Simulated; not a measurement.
# Is this ZrB2W3 stable against decomposition?

Theory: DFT PBE, scalar-relativistic, plane waves, PAW. All cells share a 420 eV cutoff and Γ-centred k meshes spaced at most about 0.3 Å⁻¹ (about 0.25 or finer for metals, 2π included). No spin polarisation.

Energies over the elements count from the elements' standard structures at the same level, with no fitted energy shifts.

These are static total energies at zero pressure. Spin–orbit coupling, which can matter for W, is left out.

The competitors are the elements and 9 reference phases of this chemical system (from databases or known types, among them B2W, B4W, B5W2, BW, BW2, ZrB, ZrB12, ZrB2), relaxed at the same level; other known phases may be missing.

The candidate was reached from: NdAl3Pd2 type (P6/mmm).

Space group P6/mmm (No. 191). a = 5.411 Å, b = 5.411 Å, c = 3.378 Å, α = 90.00°, β = 90.00°, γ = 120.00°
```json
{"atom": "Zr", "site": "1a", "symmetry": "6/mmm", "x": "0.0000", "y": "0.0000", "z": "0.0000"}
{"atom": "B", "site": "2c", "symmetry": "-6m2", "x": "0.3333", "y": "0.6667", "z": "0.0000"}
{"atom": "W", "site": "3g", "symmetry": "mmm", "x": "0.0000", "y": "0.5000", "z": "0.5000"}
```

Task: Into what would it decompose?

Result: Its formation energy is -0.092 eV/atom. The lowest competing mixture at this composition is this:

| phase | space group | source | share of atoms | ΔE_f (eV/atom) |
| --- | --- | --- | --- | --- |
| W | - | element | 0.5000 | 0.000 |
| ZrB2 | P6/mmm (No. 191) | Materials Project | 0.5000 | -1.019 |

The mixture lies at -0.509 eV/atom, and the candidate lies 0.42 eV/atom above it. The candidate matches no cell in the subsets of the Crystallography Open Database and the Materials Project at hand. The margin is far too high for a likely synthesis.
